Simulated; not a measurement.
Raman lines of transverse zone-centre modes from plane-wave PAW PBE:

ω (cm⁻¹): 359 (m), 394 (vs), 406 (w), 425 (w), 550 (w), 609 (s), 712 (vs)

Problem. Pick the material that matches.
A. PbO2, rutile
B. MgO, rock salt
C. Al2O3, corundum
D. AlP, zinc blende

Solution. C, Al2O3, corundum

Space group R-3c (corundum). Symmetry was held in the PBE relaxation.

Potentials: the later of the program's two PAW sets.
